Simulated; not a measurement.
According to plane-wave PAW r²SCAN, HfSO in the cubic phase (P2_13; Hf on 4a, S on 4a, O on 4a) relaxes to a = 5.681 Å. O has 3 nearest neighbours from 2.08 Å (trigonal planar). Against the elements it lies at -269 kJ/mol-atom, with no fitted shifts.

The Kohn–Sham gap is 3.29 eV (indirect). The valence maximum lies at Γ and the conduction minimum on the Γ–R line, 80 % of the way from Γ (8 equivalent valleys). The screened hybrid HSE06 puts the gap at 4.01 eV. Gap from r²SCAN with spin–orbit coupling: 3.18 eV. Electrons at the band edge weigh 0.88, 0.97, 0.97 mₑ (principal values).

An equation-of-state fit gives a bulk modulus of 151 GPa. Bader charges are Hf +2.52, S -1.20, O -1.33 e.

The workflow started from a Materials Project entry (that database holds measured and hypothetical structures alike); the Crystallography Open Database copy checked does not list it. Whether it is the stable phase at ambient conditions was not checked. Symmetry was held in the r²SCAN relaxation; its stability against distortions is not shown here. No spin polarisation was allowed. The references are the lowest solids computed at this level, not always the standard phases (solids in place of the gases). Spin–orbit coupling is left out wherever it is not named.

Potentials: the earlier of the program's two PAW sets. The files were generated under PBE; for other functionals the program regenerates the frozen cores, and for LDA and PBEsol the local potential too.
